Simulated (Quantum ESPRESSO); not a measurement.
# Si4PGe3: input and log of a self-consistent run

Simulated, not a measurement. The program is pw.x of Quantum ESPRESSO 7.5 (plane-wave density functional theory). The cell is made up: 8 atoms on a zincblende/diamond lattice, with randomly drawn elements, strain and displacements, not relaxed. PseudoDojo standard norm-conserving files (v0.5 for PBE, v0.4.1 for LDA and PBEsol) set the functional; there is no spin polarisation, spin-orbit coupling or dispersion term, and the masses in the input are unused placeholders. A spin-polarised start on this cell or one of its family kept no moment.

Input:

```
&control calculation='scf', pseudo_dir='./dojo.nc.sr.pbe.v0_5.standard.upf', outdir='./o', disk_io='low', tprnfor=.true., tstress=.true. /
&system ibrav=0, nat=8, ntyp=3, nbnd=42, ecutwfc=77.98206166, nosym=.true., tot_charge=0,
 occupations='smearing', smearing='fd', degauss=0.0073498644
/
&electrons conv_thr=7.350e-09, electron_maxstep=60, /
ATOMIC_SPECIES
Ge 1.0 Ge.upf
P 1.0 P.upf
Si 1.0 Si.upf
CELL_PARAMETERS angstrom
5.5346 -0.0028 0.0658
-0.0028 5.5326 0.0324
0.0658 0.0324 5.6268
ATOMIC_POSITIONS angstrom
Si -0.041 -0.0182 -0.0091
P 0.0372 2.7442 2.8081
Si 2.8127 0.0085 2.8985
Si 2.7875 2.7958 0.0857
Si 1.3606 1.4249 1.4443
Ge 1.4612 4.1726 4.2066
Ge 4.1841 1.4336 4.2934
Ge 4.1267 4.1962 1.4967
K_POINTS automatic
6 6 6 1 1 1
```

The log is shortened where brackets say so; the opening notice, blank lines, dates and the lines on written files are dropped, and the path of the files is cut. It prints rydbergs, bohrs and kilobars, and counts compression as positive stress.

```
     Program PWSCF v.7.5
     Parallel version (MPI & OpenMP), running on       4 processor cores
     Number of MPI processes:                 4
     Threads/MPI process:                     1
     [start-up lines left out]
     bravais-lattice index     =            0
     lattice parameter (alat)  =      10.4596  a.u.
     unit-cell volume          =    1162.5146 (a.u.)^3
     number of atoms/cell      =            8
     number of atomic types    =            3
     number of electrons       =        63.00
     number of Kohn-Sham states=           42
     kinetic-energy cutoff     =      77.9821  Ry
     charge density cutoff     =     311.9282  Ry
     scf convergence threshold =      7.3E-09
     mixing beta               =       0.7000
     number of iterations used =            8  plain     mixing
     Exchange-correlation= PBE
                           (   1   4   3   4   0   0   0)
     [axes and pseudopotential details left out]
   Cartesian axes
     site n.     atom                  positions (alat units)
         1        Si     tau(   1) = (  -0.0074074  -0.0032882  -0.0016441  )
         2        P      tau(   2) = (   0.0067209   0.4957912   0.5073359  )
         3        Si     tau(   3) = (   0.5081670   0.0015357   0.5236683  )
         4        Si     tau(   4) = (   0.5036141   0.5051137   0.0154833  )
         5        Si     tau(   5) = (   0.2458179   0.2574349   0.2609399  )
         6        Ge     tau(   6) = (   0.2639932   0.7538584   0.7600011  )
         7        Ge     tau(   7) = (   0.7559361   0.2590067   0.7756832  )
         8        Ge     tau(   8) = (   0.7455657   0.7581222   0.2704069  )
     number of k points=   108  Fermi-Dirac smearing, width (Ry)=  0.0073
     Number of k-points >= 100: set verbosity='high' to print them.
     Dense  grid:   108179 G-vectors     FFT dimensions: (  60,  60,  60)
     Estimated max dynamical RAM per process >     378.03 MB
     Estimated total dynamical RAM >       1.40 GB
     Initial potential from superposition of free atoms
     starting charge      62.9949, renormalised to      63.0000
     Starting wfcs are   47 randomized atomic wfcs
     total cpu time spent up to now is        6.8 secs
     per-process dynamical memory:   322.6 Mb
     Self-consistent Calculation
     iteration #  1     ecut=    77.98 Ry     beta= 0.70
     Davidson diagonalization with overlap
     ethr =  1.00E-02,  avg # of iterations =  4.1
     Threshold (ethr) on eigenvalues was too large:
     Diagonalizing with lowered threshold
     Davidson diagonalization with overlap
     ethr =  2.41E-04,  avg # of iterations =  7.3
     total cpu time spent up to now is       45.4 secs
     total energy              =    -583.55665020 Ry
     estimated scf accuracy    <       0.16834852 Ry
     iteration #  2     ecut=    77.98 Ry     beta= 0.70
     Davidson diagonalization with overlap
     ethr =  2.67E-04,  avg # of iterations =  2.0
     total cpu time spent up to now is       59.0 secs
     total energy              =    -583.56214064 Ry
     estimated scf accuracy    <       0.02232583 Ry
     iteration #  3     ecut=    77.98 Ry     beta= 0.70
     Davidson diagonalization with overlap
     ethr =  3.54E-05,  avg # of iterations =  3.9
     total cpu time spent up to now is       77.2 secs
     total energy              =    -583.56519022 Ry
     estimated scf accuracy    <       0.02127531 Ry
     iteration #  4     ecut=    77.98 Ry     beta= 0.70
     Davidson diagonalization with overlap
     ethr =  3.38E-05,  avg # of iterations =  2.2
     total cpu time spent up to now is       91.1 secs
     total energy              =    -583.56968408 Ry
     estimated scf accuracy    <       0.00086043 Ry
     iteration #  5     ecut=    77.98 Ry     beta= 0.70
     Davidson diagonalization with overlap
     c_bands:  1 eigenvalues not converged
     ethr =  1.37E-06,  avg # of iterations =  8.9
     total cpu time spent up to now is      110.6 secs
     total energy              =    -583.56988131 Ry
     estimated scf accuracy    <       0.00005906 Ry
     iteration #  6     ecut=    77.98 Ry     beta= 0.70
     Davidson diagonalization with overlap
     ethr =  9.38E-08,  avg # of iterations =  3.2
     total cpu time spent up to now is      125.4 secs
     total energy              =    -583.56989650 Ry
     estimated scf accuracy    <       0.00002459 Ry
     iteration #  7     ecut=    77.98 Ry     beta= 0.70
     Davidson diagonalization with overlap
     ethr =  3.90E-08,  avg # of iterations =  2.0
     total cpu time spent up to now is      139.0 secs
     total energy              =    -583.56990156 Ry
     estimated scf accuracy    <       0.00000018 Ry
     iteration #  8     ecut=    77.98 Ry     beta= 0.70
     Davidson diagonalization with overlap
     ethr =  2.91E-10,  avg # of iterations =  4.6
     total cpu time spent up to now is      158.2 secs
     total energy              =    -583.56990169 Ry
     estimated scf accuracy    <       0.00000008 Ry
     iteration #  9     ecut=    77.98 Ry     beta= 0.70
     Davidson diagonalization with overlap
     ethr =  1.32E-10,  avg # of iterations =  2.0
     total cpu time spent up to now is      171.7 secs
     total energy              =    -583.56990171 Ry
     estimated scf accuracy    <       0.00000002 Ry
     iteration # 10     ecut=    77.98 Ry     beta= 0.70
     Davidson diagonalization with overlap
     ethr =  2.68E-11,  avg # of iterations =  2.2
     total cpu time spent up to now is      186.4 secs
     End of self-consistent calculation
     Number of k-points >= 100: set verbosity='high' to print the bands.
     the Fermi energy is     8.1383 ev
!    total energy              =    -583.56990171 Ry
     estimated scf accuracy    <          3.2E-09 Ry
     smearing contrib. (-TS)   =      -0.00595620 Ry
     internal energy E=F+TS    =    -583.56394551 Ry
     The total energy is F=E-TS. E is the sum of the following terms:
     one-electron contribution =    -328.24914670 Ry
     hartree contribution      =     199.84205064 Ry
     xc contribution           =    -147.28131520 Ry
     ewald contribution        =    -307.87553425 Ry
     convergence has been achieved in  10 iterations
     Forces acting on atoms (cartesian axes, Ry/au):
     atom    1 type  3   force =     0.03544062    0.02464444    0.00365427
     atom    2 type  2   force =     0.00807638    0.01450407   -0.01039931
     atom    3 type  3   force =    -0.01189220    0.05013606   -0.03365461
     atom    4 type  3   force =    -0.02685286   -0.00238532    0.00260285
     atom    5 type  3   force =     0.01401193   -0.03301021   -0.01053397
     atom    6 type  1   force =    -0.01938090   -0.01801140    0.04260167
     atom    7 type  1   force =    -0.00354742   -0.02065284    0.00996463
     atom    8 type  1   force =     0.00414445   -0.01522480   -0.00423552
     Total force =     0.107233     Total SCF correction =     0.000283
     Computing stress (Cartesian axis) and pressure
          total   stress  (Ry/bohr**3)                   (kbar)     P=        0.56
   0.00002891   0.00007357  -0.00017097            4.25       10.82      -25.15
   0.00007357   0.00002493  -0.00005551           10.82        3.67       -8.17
  -0.00017097  -0.00005551  -0.00004240          -25.15       -8.17       -6.24
     init_run     :      6.24s CPU      6.60s WALL (       1 calls)
     electrons    :    178.68s CPU    179.65s WALL (       1 calls)
     forces       :      2.79s CPU      2.79s WALL (       1 calls)
     stress       :     10.45s CPU     10.47s WALL (       1 calls)
     [timing details left out]
     PWSCF        :   3m18.56s CPU   3m19.94s WALL
     JOB DONE.
```

In other units: free energy -7939.873 eV for the cell, pressure 0.06 GPa, largest force component 1.289 eV/Å. A rerun of a related cell, with the same atoms placed differently, at 1347 eV and a 8 x 8 x 8 mesh moved values by no more than 0.003 eV in energy, 0.05 GPa in stress and 0.008 eV/Å in force.